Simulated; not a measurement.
CdGeAs2 (chalcopyrite)

```
CdGeAs2
1.0
   -2.99061     2.99061     5.64915
    2.99061    -2.99061     5.64915
    2.99061     2.99061    -5.64915
Cd Ge As
2 2 4
Cartesian
  0.00000   2.99061   2.82458
  0.00000   0.00000   0.00000
  2.99061   0.00000   2.82458
  0.00000   0.00000   5.64915
  1.49530   1.66686  -1.41229
  1.49530   1.32375   4.23687
  4.31436   1.49530   1.41229
 -1.32375   1.49530   7.06144
```

Equation-of-state scan: isotropic scaling of the cell above, V₀ being its volume. The atoms relax within the cell's symmetry.

The numbers are results of r2SCAN (plane waves to 500 eV, PAW, scalar-relativistic), not measurements. k mesh 8×8×8 (Γ-centred), Fermi-Dirac smearing 0.05 eV. E stands for the smeared free energy. Stress and pressure are positive under compression. CdGeAs2 was relaxed with its symmetry unable to fall. Relaxed CdGeAs2 has the space group of a phase filed in the COD or a table of measured cells, and wasn't matched to it further. ΔE is measured from the relaxed starting cell.

```json
[
 {"V (Å³/atom)": "23.747", "ΔE (eV/atom)": "0.0196", "P (GPa)": "4.39"},
 {"V (Å³/atom)": "24.050", "ΔE (eV/atom)": "0.0123", "P (GPa)": "3.39"},
 {"V (Å³/atom)": "24.353", "ΔE (eV/atom)": "0.0067", "P (GPa)": "2.45"},
 {"V (Å³/atom)": "24.656", "ΔE (eV/atom)": "…", "P (GPa)": "1.58"},
 {"V (Å³/atom)": "24.959", "ΔE (eV/atom)": "0.0007", "P (GPa)": "0.77"},
 {"V (Å³/atom)": "25.262", "ΔE (eV/atom)": "0.0000", "P (GPa)": "0.00"},
 {"V (Å³/atom)": "25.565", "ΔE (eV/atom)": "0.0007", "P (GPa)": "-0.71"},
 {"V (Å³/atom)": "25.869", "ΔE (eV/atom)": "…", "P (GPa)": "-1.37"},
 {"V (Å³/atom)": "26.172", "ΔE (eV/atom)": "…", "P (GPa)": "-1.99"},
 {"V (Å³/atom)": "26.475", "ΔE (eV/atom)": "0.0102", "P (GPa)": "-2.57"},
 {"V (Å³/atom)": "26.778", "ΔE (eV/atom)": "0.0155", "P (GPa)": "-3.12"}
]
```

Task: Complete the blanks.

Result: 
- 24.656, ΔE (eV/atom): 0.0029
- 25.869, ΔE (eV/atom): 0.0026
- 26.172, ΔE (eV/atom): 0.0058

(Under strain, the slope of the energy per volume gives the stress and its curvature an elastic modulus.)
